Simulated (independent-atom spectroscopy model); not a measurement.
## Electron backscattering and penetration of RbMnO₄

Material: RbMnO₄, density 3.338 g/cm³ (from a DFT-relaxed cell). Monte Carlo simulation with 6000 electron tracks, free-atom Dirac elastic cross sections and the Joy-Luo stopping power; no straggling, secondaries or channelling.

Beam tilt 0° from the normal.

```
beam (keV)  backscatter coefficient  mean exit energy / beam energy  depth holding 99 % of tracks (nm)  median deposition depth (nm)  radius holding 90 % of exits (nm)
         2                     0.25                            0.67                                 68                            22                                 34
        15                     0.24                            0.66                               1700                           550                                950
        30                     0.25                            0.66                               5400                          1800                               3200
```

Run: 1.2 s of CPU time on 1 thread of Intel(R) Xeon(R) Processor @ 2.60GHz (shared host), peak memory 0.87 GiB.
